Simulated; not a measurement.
# Field gradients along an isostructural series (Pnma)

Computed with an electronic-structure code: DFT, r2SCAN, plane waves and PAW, scalar-relativistic, 500 eV cutoff. The cells come from the COD and the Materials Project (computed, not necessarily observed phases), with the atoms as given or relaxed (PBE, cell held). Forces reach 0.2 eV/Å in them. Spin–orbit coupling is left out, which moves gradients at and beside heavy atoms (Cs, Ta) by some per cent and at some sites by far more. All compounds take space group Pnma with the same Wyckoff sites and nearly the same cell shape, and differ in the element M (K, Rb, Cs). Sites are named by their Wyckoff letter. V_zz in 10²¹ V/m².

```tsv
M	compound	source	cell edges (Å)	first shell of Ta on c	Ta on c: V_zz (η)	S on d: V_zz (η)	M on d: V_zz (η)
K	K3TaS4	COD, relaxed	9.315, 10.849, 9.407	4 S at 2.28–2.29 Å	-3.57 (0.87)	-0.67 (0.30)	1.35 (0.80)
Rb	Rb3TaS4	MP	9.648, 11.128, 9.740	4 S at 2.27–2.28 Å	-3.24 (0.82)	-0.74 (0.39)	3.23 (0.52)
Cs	Cs3TaS4	COD, relaxed	9.920, 11.507, 9.941	4 S at 2.28–2.29 Å	?	?	?
```

(1) Estimate the values withheld for Cs3TaS4.

## Answers

(1) Ta on c: -3.55 (0.85); S on d: -0.76 (0.60); Cs on d: 5.73 (0.30).

Timing: 3 timed runs behind this (inputs of 32 atoms) took 2.8 to 5.2 min of wall time each, on 1 to 4 threads of various Arm Neoverse processors. Launch command of the longest: `dft run input.yaml --threads 1 --pin off --max-ram 3072MiB --backend cpu --events-out ev --progress --plain --runs-dir out`. The hosts were shared with other jobs. The program was a development build.
